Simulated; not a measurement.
Consider the following.

Cs2KInCl6:
```cif
data_Cl24Cs8In4K4
_chemical_formula_sum 'K4 Cs8 In4 Cl24'
_space_group_name_H-M_alt 'Fm-3m'
_space_group_IT_number 225
_space_group_name_Hall '-F 4 2 3'
_cell_length_a 10.88977
_cell_length_b 10.88977
_cell_length_c 10.88977
_cell_angle_alpha 90.000
_cell_angle_beta 90.000
_cell_angle_gamma 90.000
loop_
_atom_site_label
_atom_site_type_symbol
_atom_site_symmetry_multiplicity
_atom_site_Wyckoff_symbol
_atom_site_fract_x
_atom_site_fract_y
_atom_site_fract_z
_atom_site_occupancy
K1 K 4 b 0.50000 0.50000 0.50000 1
Cs1 Cs 8 c 0.25000 0.25000 0.25000 1
In1 In 4 a 0.00000 0.00000 0.00000 1
Cl1 Cl 24 e 0.00000 0.00000 0.23050 1
```
(The calculation used a cell of 10 atoms; values per cell refer to that cell.)

This is the PBEsol-relaxed structure.

Task: All from plane-wave PAW PBEsol, unless another level is named. Estimate the electronic dielectric constant ε∞ (DFPT).

Result: 2.78.

Task: What about the Born charges (a third of the trace)?

Result: K +1.28, Cs +1.33, In +3.01, Cl -1.16 e.

Task: And the Bader charges?

Result: K +0.82, Cs +0.88, In +1.61, Cl -0.70 e.

The first step of the workflow began from a Materials Project structure, measured or hypothetical; the Crystallography Open Database copy checked does not list it. Its standing as an ambient phase is unchecked. The PBEsol relaxation kept the symmetry of its start; its stability against distortions is not shown here. Scalar-relativistic: spin–orbit coupling is off unless named, which matters more the heavier the elements.

Potentials: the later of the program's two PAW sets.
